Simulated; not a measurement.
HgS (zinc blende)

Space group F-43m (No. 216); a = b = c = 5.9284 Å, α = β = γ = 90.00°

| atom | site | symmetry | x | y | z |
|---|---|---|---|---|---|
| S | 4d | -43m | 0.7500 | 0.7500 | 0.7500 |
| Hg | 4a | -43m | 0.0000 | 0.0000 | 0.0000 |
(The calculation used a cell of 2 atoms; values per cell refer to that cell.)

This relaxed cell (volume V₀) is scaled evenly in all directions, its shape held. Symmetry pins the atoms to their sites.

All values below come from r2SCAN (plane waves to 500 eV, PAW, scalar-relativistic). k mesh 10×10×10 (Γ-centred), Fermi-Dirac smearing 0.05 eV. The energy includes the smearing's −TS. Stress and pressure are positive under compression. At this level the bands of HgS touch or barely overlap. HgS was relaxed with its symmetry unable to fall. Spin-orbit coupling is left out, though Hg is heavy. The zero of ΔE is the relaxed starting cell.

The scan covers V/V₀ from 0.940 to 1.060 in 11 points.

What pressure does the cell carry at V/V₀ = 0.940?

4.2 GPa.

What is ΔE at V/V₀ = 1.060?

15 meV/atom.

What is ΔE at V/V₀ = 0.940?

19 meV/atom.

(Under strain, the slope of the energy per volume gives the stress and its curvature an elastic modulus.)
